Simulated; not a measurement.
## Settings compared: BiB$_{2}$Ir$_{3}$

Launch command:

```bash
dft run input.yaml --threads 1 --pin off --max-ram 2560MiB --backend cpu --events-out ev --progress --plain --runs-dir out
```

input.yaml:

```yaml
crystal:
  lattice:
    - [2.741272, 4.748022, 0.0]
    - [-2.741272, 4.748022, 0.0]
    - [0.0, 0.0, 3.045196]
  atoms:
    - { symbol: Ir, position: [0.5, 0.5, 0.5] }
    - { symbol: Ir, position: [0.5, 0.0, 0.5] }
    - { symbol: Ir, position: [0.0, 0.5, 0.5] }
    - { symbol: B, position: [0.3333, 0.3334, 0.0] }
    - { symbol: B, position: [0.6666, 0.6667, 0.0] }
    - { symbol: Bi, position: [0.0, 0.0, 0.0] }
  symmetry: { tolerance: 0.0003 }
kpoints:
  mp_grid: { grid: [4, 4, 6], shift: [0, 0, 0] }
magnetization:
  spin_polarized: false
scf:
  occupations: { method: fermi_dirac }
hamiltonian:
  pseudopotentials: { kind: paw }
  xc: pbe
basis:
  ecutwfc: 420
output:
  forces: true
  stress: true
  eigenvalues: true
```

Origin of the cell: a known structure type with other elements, at an estimated volume, so it need not be a known compound.

The smearing width isn't typed, so it takes its default of 0.1 eV.

Output of this run (shortened):

```
SCF iter   1: F=—  HF=-48514.227710 eV  Δρ=1.17e-2  dr2=1.51e-1
SCF iter   2: F=—  HF=-48514.206229 eV  Δρ=6.18e-3  dr2=5.82e-2
SCF iter   3: F=—  HF=-48514.192772 eV  Δρ=1.29e-3  dr2=2.77e-3
SCF iter   4: F=—  HF=-48514.191983 eV  Δρ=2.88e-4  dr2=1.30e-4
SCF iter   5: F=—  HF=-48514.191957 eV  Δρ=8.28e-5  dr2=5.26e-6  defer=1
SCF iter   6: F=—  HF=-48514.191929 eV  Δρ=1.45e-5  dr2=1.42e-7  defer=1
SCF iter   7: F=-48514.191929 eV  HF=-48514.191929 eV  Δρ=4.46e-6  dr2=1.51e-8
SCF 1 converged in 7 iterations: F = -48514.191929 eV  dr2 = 1.51e-8
SCF converged after 7 iterations
Free energy (F): -48514.191929 eV
Harris-Foulkes:  -48514.191929 eV  (|F-HF|=7.12e-9)
Internal energy: -48514.128246 eV  (E = F + TS)
E sigma→0 (E₀):  -48514.160088 eV
Entropy (-TS):   -0.063683 eV (-10.614 meV/atom)
Fermi energy:    20.484293 eV
--- Per-component energies (eV) ---
  E_band       = -375.142287
  E_kinetic    = 2278.178052
  E_local      = -5238.229607  (includes V_loc(G=0)·N_el)
  E_nonlocal   = 804.620825
  E_hartree    = 1948.260880
  E_xc         = -1025.252695
  E_vxc        = -1128.358778  (∫ρ·V_xc dr)
  E_paw        = -38490.963635  (= ΣΔE_a)
  E_vpaw       = -987.874236  (= ΣTr[D̂ρ^β])
  E_aug_tail   = -0.000265  (compensation charges beyond the density's cutoff)
  E_ewald      = -8790.741801
  E_smearing   = -0.063683  (= −TS)
  Σ components = -48514.191929   (vs F -48514.191929, Δ=0.00e0)
--- Forces (eV/Å), atoms counted from 1 ---
  atom   1  Ir     0.000000     0.000000     0.000000
  atom   2  Ir    -0.000000    -0.000000     0.000000
  atom   3  Ir     0.000000     0.000000     0.000000
  atom   4  B     -0.000000    -0.000000     0.000000
  atom   5  B      0.000000     0.000000     0.000000
  atom   6  Bi     0.000000     0.000000     0.000000
  max |Σ_I F_I| component: 6.94e-18 eV/Å
--- Stress (GPa, compression-positive) ---
       20.166411       0.000000       0.000000
        0.000000      20.166411       0.000000
        0.000000       0.000000       3.086604
  P = ⅓ Tr σ = 14.4731 GPa (144.731 kbar)
```

The same input was run again with these changes:

1. `scf.occupations.method` fermi_dirac → methfessel_paxton; `scf.occupations.width` default → 0.1
2. `basis.ecutwfc` 420 → "29.4 Ry"; `basis.xc_grid` default → 2
3. `scf.occupations.method` fermi_dirac → gaussian; `scf.occupations.width` default → 0.001
4. `hamiltonian.xc` pbe → gga; `scf.max_iter` default → 75

| run | end | SCF iterations | P (GPa) | max force component (eV/Å) | moment (μB) | ΔE(σ→0) (meV/atom) |
| --- | --- | --- | --- | --- | --- | --- |
| base | converged | 7 | 14.47 | 0.000 | – | 0 |
| 1 | converged | 7 | 14.37 | 0.000 | – | 0.43 |
| 2 | converged | 7 | 14.49 | 0.000 | – | 0.82 |
| 3 | converged | 6 | 14.26 | 0.000 | – | 0.62 |
| 4 | input refused | 0 | – | – | – | – |

Energies are compared only where functional, datasets, charge and starting cell are the same.

Caveats of the base run: no moments, though an odd count or open d shells may carry them; no spin-orbit coupling, though heavy elements are present; the k mesh is coarse if the cell is a metal.

Run 2: the cutoff lies below the datasets' advice.

The base run took 1.6 s of wall time on 1 CPU thread(s) of a shared host, from the program's own first density.
